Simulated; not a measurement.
Total density of states per atom from PBEsol in a plane-wave PAW code, in 0.25 eV bins, energy from the Fermi level:

```tsv
E (eV)	states/eV/atom
-7.85	0.00
-7.60	0.00
-7.35	0.00
-7.10	0.02
-6.85	0.12
-6.60	0.30
-6.35	0.39
-6.10	0.55
-5.85	0.76
-5.60	0.69
-5.35	0.63
-5.10	0.68
-4.85	1.11
-4.60	1.06
-4.35	1.26
-4.10	1.78
-3.85	0.92
-3.60	0.66
-3.35	1.29
-3.10	1.11
-2.85	0.66
-2.60	1.19
-2.35	1.54
-2.10	1.49
-1.85	1.37
-1.60	1.23
-1.35	1.33
-1.10	1.04
-0.85	0.71
-0.60	0.40
-0.35	0.30
-0.10	0.24
0.15	0.23
0.40	0.16
0.65	0.18
0.90	0.25
1.15	0.56
1.40	0.78
1.65	0.62
1.90	0.48
2.15	0.42
2.40	0.30
2.65	0.35
2.90	0.44
3.15	0.31
3.40	0.22
3.65	0.21
3.90	0.40
4.15	0.50
4.40	0.38
4.65	0.23
```

**Question.** Which of these materials gives this?
A) CuCl, zinc blende
B) AlAs, wurtzite
C) Si2Rh3, La2O3 or Ni2Al3 type
D) CsHgCl3, cubic perovskite

**Answer.** C, Si2Rh3, La2O3 or Ni2Al3 type. Within 0.5 eV of the Fermi level: Rh 4d 69 %, Si 3p 17 %, Si 3s 5 %. Projections are on Löwdin-orthogonalised atomic valence shells; empty p or d shells of many metals are not among them.

Space group P-3m1 (La2O3 or Ni2Al3 type). The first step of the workflow began from a Materials Project structure, measured or hypothetical; the Crystallography Open Database copy checked does not list it. Whether it is the stable phase at ambient conditions was not checked. The PBEsol relaxation kept the symmetry of its start; whether a distortion lowers the energy is not shown. No spin polarisation was allowed. Spin–orbit coupling is left out wherever it is not named.

Potentials: the later of the program's two PAW sets.
